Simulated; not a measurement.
A starting guess for In2O3:

```yaml
crystal:
  lattice:
    - [-5.05850, 5.05850, 5.05850]
    - [5.05850, -5.05850, 5.05850]
    - [5.05850, 5.05850, -5.05850]
  atoms:
    - { symbol: In, position: [0.50000, 0.50000, 0.50000] }
    - { symbol: In, position: [0.50000, 0.00000, 0.00000] }
    - { symbol: In, position: [0.00000, 0.00000, 0.50000] }
    - { symbol: In, position: [0.00000, 0.50000, 0.00000] }
    - { symbol: In, position: [0.25000, 0.71650, 0.46650] }
    - { symbol: In, position: [0.75000, 0.78350, 0.03350] }
    - { symbol: In, position: [0.46650, 0.25000, 0.71650] }
    - { symbol: In, position: [0.03350, 0.75000, 0.78350] }
    - { symbol: In, position: [0.71650, 0.46650, 0.25000] }
    - { symbol: In, position: [0.78350, 0.03350, 0.75000] }
    - { symbol: In, position: [0.75000, 0.28350, 0.53350] }
    - { symbol: In, position: [0.25000, 0.21650, 0.96650] }
    - { symbol: In, position: [0.53350, 0.75000, 0.28350] }
    - { symbol: In, position: [0.96650, 0.25000, 0.21650] }
    - { symbol: In, position: [0.28350, 0.53350, 0.75000] }
    - { symbol: In, position: [0.21650, 0.96650, 0.25000] }
    - { symbol: O, position: [0.53610, 0.77370, 0.54340] }
    - { symbol: O, position: [0.73030, 0.99270, 0.95660] }
    - { symbol: O, position: [0.76970, 0.72630, 0.26240] }
    - { symbol: O, position: [0.96390, 0.50730, 0.23760] }
    - { symbol: O, position: [0.54340, 0.53610, 0.77370] }
    - { symbol: O, position: [0.95660, 0.73030, 0.99270] }
    - { symbol: O, position: [0.26240, 0.76970, 0.72630] }
    - { symbol: O, position: [0.23760, 0.96390, 0.50730] }
    - { symbol: O, position: [0.77370, 0.54340, 0.53610] }
    - { symbol: O, position: [0.99270, 0.95660, 0.73030] }
    - { symbol: O, position: [0.72630, 0.26240, 0.76970] }
    - { symbol: O, position: [0.50730, 0.23760, 0.96390] }
    - { symbol: O, position: [0.46390, 0.22630, 0.45660] }
    - { symbol: O, position: [0.26970, 0.00730, 0.04340] }
    - { symbol: O, position: [0.23030, 0.27370, 0.73760] }
    - { symbol: O, position: [0.03610, 0.49270, 0.76240] }
    - { symbol: O, position: [0.45660, 0.46390, 0.22630] }
    - { symbol: O, position: [0.04340, 0.26970, 0.00730] }
    - { symbol: O, position: [0.73760, 0.23030, 0.27370] }
    - { symbol: O, position: [0.76240, 0.03610, 0.49270] }
    - { symbol: O, position: [0.22630, 0.45660, 0.46390] }
    - { symbol: O, position: [0.00730, 0.04340, 0.26970] }
    - { symbol: O, position: [0.27370, 0.73760, 0.23030] }
    - { symbol: O, position: [0.49270, 0.76240, 0.03610] }
```

Task: What pressure and largest force component does the unnamed program at the PBEsol level (PAW) find here?

Result: 2.5 GPa and 0.23 eV/Å.

Task: Cell and atoms are relaxed under the start's symmetry. What changes?

Result: The volume grows by 1.3 % and the energy changes by -3 meV/atom; space group Ia-3. Structure at the end of this relaxation, on a 4×4×4 k-mesh:
```yaml
crystal:
  lattice:
    - [-5.08087, 5.08087, 5.08087]
    - [5.08087, -5.08087, 5.08087]
    - [5.08087, 5.08087, -5.08087]
  atoms:
    - { symbol: In, position: [0.50000, 0.50000, 0.50000] }
    - { symbol: In, position: [0.50000, 0.00000, 0.00000] }
    - { symbol: In, position: [0.00000, 0.00000, 0.50000] }
    - { symbol: In, position: [0.00000, 0.50000, 0.00000] }
    - { symbol: In, position: [0.25000, 0.71605, 0.46605] }
    - { symbol: In, position: [0.75000, 0.78395, 0.03395] }
    - { symbol: In, position: [0.46605, 0.25000, 0.71605] }
    - { symbol: In, position: [0.03395, 0.75000, 0.78395] }
    - { symbol: In, position: [0.71605, 0.46605, 0.25000] }
    - { symbol: In, position: [0.78395, 0.03395, 0.75000] }
    - { symbol: In, position: [0.75000, 0.28395, 0.53395] }
    - { symbol: In, position: [0.25000, 0.21605, 0.96605] }
    - { symbol: In, position: [0.53395, 0.75000, 0.28395] }
    - { symbol: In, position: [0.96605, 0.25000, 0.21605] }
    - { symbol: In, position: [0.28395, 0.53395, 0.75000] }
    - { symbol: In, position: [0.21605, 0.96605, 0.25000] }
    - { symbol: O, position: [0.53665, 0.77216, 0.54453] }
    - { symbol: O, position: [0.72762, 0.99211, 0.95547] }
    - { symbol: O, position: [0.77238, 0.72784, 0.26449] }
    - { symbol: O, position: [0.96335, 0.50789, 0.23551] }
    - { symbol: O, position: [0.54453, 0.53665, 0.77216] }
    - { symbol: O, position: [0.95547, 0.72762, 0.99211] }
    - { symbol: O, position: [0.26449, 0.77238, 0.72784] }
    - { symbol: O, position: [0.23551, 0.96335, 0.50789] }
    - { symbol: O, position: [0.77216, 0.54453, 0.53665] }
    - { symbol: O, position: [0.99211, 0.95547, 0.72762] }
    - { symbol: O, position: [0.72784, 0.26449, 0.77238] }
    - { symbol: O, position: [0.50789, 0.23551, 0.96335] }
    - { symbol: O, position: [0.46335, 0.22784, 0.45547] }
    - { symbol: O, position: [0.27238, 0.00789, 0.04453] }
    - { symbol: O, position: [0.22762, 0.27216, 0.73551] }
    - { symbol: O, position: [0.03665, 0.49211, 0.76449] }
    - { symbol: O, position: [0.45547, 0.46335, 0.22784] }
    - { symbol: O, position: [0.04453, 0.27238, 0.00789] }
    - { symbol: O, position: [0.73551, 0.22762, 0.27216] }
    - { symbol: O, position: [0.76449, 0.03665, 0.49211] }
    - { symbol: O, position: [0.22784, 0.45547, 0.46335] }
    - { symbol: O, position: [0.00789, 0.04453, 0.27238] }
    - { symbol: O, position: [0.27216, 0.73551, 0.22762] }
    - { symbol: O, position: [0.49211, 0.76449, 0.03665] }
```

The cell was relaxed with PBEsol under the symmetry of its start.

Potentials: the later of the program's two PAW sets.
